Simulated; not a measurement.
Values for one crystal, relaxed and computed with LDA in a plane-wave PAW code; other levels are named.

Volume per atom: 11.05 Å³
Electronic character: metallic (no gap)
Elastic constants (relaxed ions, GPa): C11 = 328, C12 = 163, C44 = 40.7
Bulk modulus (Birch–Murnaghan fit): 218 GPa
Poisson's ratio: 0.39
Zone-centre stability: unstable, softest mode 57i cm⁻¹
Density of states at the Fermi level: 0.83 states/eV per atom (mean over ±0.08 eV)

### Question
Which of these materials gives this?
A) SnTe, nearly rock salt
B) SnO, P4/nmm (Sn on 2c, O on 2a)
C) Nb2N, anti-CdI2 type
D) Ni3SnN, anti-perovskite

### Answer
D, Ni3SnN, anti-perovskite

Space group Pm-3m (anti-perovskite). The first step of the workflow began from a Materials Project structure, measured or hypothetical; the Crystallography Open Database copy checked does not list it. Whether it is the stable phase at ambient conditions was not checked. Symmetry was held in the LDA relaxation. No spin polarisation was allowed. With an odd number of electrons in the cell and no spin polarisation, the count alone makes it a metal. As this level gives no gap, shear constants depend on the k-mesh and smearing (Fermi–Dirac, 0.1 eV here). As this level gives no gap, phonon frequencies hold no LO–TO term and depend on the k-mesh and smearing (Fermi–Dirac, 0.1 eV here). On the denser mesh and wider smearing of the elastic run this cell carries a stress of 0.4 GPa. Scalar-relativistic: spin–orbit coupling is off unless named, which matters more the heavier the elements.

Potentials: the later of the program's two PAW sets.
